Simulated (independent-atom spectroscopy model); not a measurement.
# MgCr₂P₂O₁₀: ion backscattering

Material: MgCr₂P₂O₁₀, density 3.353 g/cm³ (from a DFT-relaxed cell). Calculated for a thin film: kinematic factor at the mean atomic weight, Rutherford cross section in the laboratory frame with L'Ecuyer screening, area = atoms × cross section. Energy loss, isotope splitting and nuclear resonances are left out, resolution is ideal, and atoms about as light as the ion give no peak.

Conditions: 1 MeV ⁴He ions, scattering angle 170°.

| energy (keV) | assignment | relative intensity | kinematic factor | cross section (b/sr) |
| --- | --- | --- | --- | --- |
| 362 | O | 49.8 | 0.3625 | 0.296 |
| 517 | Mg | 12.0 | 0.5170 | 0.716 |
| 597 | P | 38.4 | 0.5970 | 1.14 |
| 736 | Cr | 100.0 | 0.7362 | 2.97 |

Problem. How do the shares of the listed intensity compare with the atomic fractions?

Solution. Cr: 50.0 % of the intensity, 13.3 % of the atoms; O: 24.9 % of the intensity, 66.7 % of the atoms; P: 19.2 % of the intensity, 13.3 % of the atoms; Mg: 6.0 % of the intensity, 6.7 % of the atoms. The Rutherford cross section grows roughly as Z².
